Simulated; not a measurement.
AlNi3:
```
CELL_PARAMETERS angstrom
      3.56679     0.00000     0.00000
      0.00000     3.56679     0.00000
      0.00000     0.00000     3.56679
ATOMIC_POSITIONS crystal
  Al 0.00000 0.00000 0.00000
  Ni 0.00000 0.50000 0.50000
  Ni 0.50000 0.00000 0.50000
  Ni 0.50000 0.50000 0.00000
```
The run started spin-polarised and ended ferromagnetic.

Relaxed with PBE. Special points in fractions of this cell's reciprocal vectors: Γ (0.000, 0.000, 0.000); X (0.000, 0.500, 0.000); M (0.500, 0.500, 0.000); R (0.500, 0.500, 0.500).

**Question.** List the band energies nearest the Fermi level at these points for plane-wave PAW PBE.

**Answer.** In eV from the Fermi level; about four levels below and three above (degenerate sets whole), none deeper than 8.9 eV; … stands for higher levels left out; points with the same levels are listed once.

```json
[
 {"k": "Γ ↑", "below": "-0.27 -0.10 -0.10 -0.10", "above": "0.81 0.81 0.81"},
 {"k": "X ↑", "below": "-1.17 -1.05 -0.51 -0.10", "above": "5.44 5.44 5.50 5.50"},
 {"k": "M ↑", "below": "-1.21 -1.00 -0.96 -0.59", "above": "0.80 0.80 8.07 8.07 8.07"},
 {"k": "R ↑", "below": "-0.27 -0.27 -0.27 -0.24", "above": "3.33 …"},
 {"k": "Γ ↓", "below": "-1.15 -1.15 -1.15 -0.39 -0.39", "above": "0.02 0.36 0.36 0.36"},
 {"k": "X ↓", "below": "-0.91 -0.91 -0.81 -0.32", "above": "0.36 5.50 5.50"},
 {"k": "M ↓", "below": "-1.09 -0.77 -0.57 -0.44", "above": "1.11 1.11 8.09"},
 {"k": "R ↓", "below": "-1.15 -1.15 -1.15 -0.87 -0.87 -0.27", "above": "0.12 0.12 0.12"}
]
```

Space group Pm-3m (Cu3Au type). Symmetry was held in the PBE relaxation. The final state is ferromagnetic, the only order run, not a proven ground state.

Potentials: the later of the program's two PAW sets.
